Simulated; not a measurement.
Values for one crystal, relaxed and computed with plane-wave PAW PBEsol; other levels are named.

| Quantity | Result |
|---|---|
| Volume per atom | 21.89 Å³ |
| Electronic character | metallic (no gap) |
| Mechanical stability | unstable (C has a negative eigenvalue) |
| Elastic constants (relaxed ions, GPa) | C11 = 210, C12 = 182, C44 = -62.1 |
| Bulk modulus (Birch–Murnaghan fit) | 1910 kbar |
| Gap with spin–orbit coupling | none (metallic) |
| Zone-centre stability | no imaginary mode at Γ |

Task: Which compound is it?
(A) In, diamond
(B) Be, diamond
(C) Re, diamond
(D) V, diamond

Result: C, Re, diamond

Space group Fd-3m (diamond). The start of the workflow was typed in or built on a structure type; neither database checked (COD, Materials Project) lists it. It is not the phase usual at ambient conditions (space group No. 194). The PBEsol relaxation kept the symmetry of its start. No spin polarisation was allowed. As this level gives no gap, shear constants depend on the k-mesh and smearing (Fermi–Dirac, 0.1 eV here). Scalar-relativistic: spin–orbit coupling is off unless named, which matters more the heavier the elements.

Potentials: the earlier of the program's two PAW sets. The files were generated under PBE; for other functionals the program regenerates the frozen cores, and for LDA and PBEsol the local potential too.
